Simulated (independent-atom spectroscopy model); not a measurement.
Simulated ion backscattering from a thin film (Rutherford cross sections with L'Ecuyer screening, mean atomic weights, no energy loss or resonances); ideal resolution, and atoms about as light as the ion give no peak. Conditions: 2 MeV ⁴He ions, scattering angle 165°.

Q: Which composition gives this spectrum?

```
energy (keV)  relative intensity
        1138                29.5
        1408                67.8
        1711               100.0
```

In this model the signal per atom, relative to the largest, is 0.0982 for the peak at 1138, 0.226 for the peak at 1408, 1.00 for the peak at 1711.

A. Sc₃Si₃Ru
B. Sc₂Si₆Ru
C. ScSiRu
D. Sc₂Si₂Ru

A: A. Assignments: 1138 Si, 1408 Sc, 1711 Ru. Intensity over signal per atom gives Si 29.5/0.0982 ≈ 300, Sc 67.8/0.226 ≈ 300, Ru 100.0/1.00 ≈ 100, in the ratio 3 : 3 : 1.
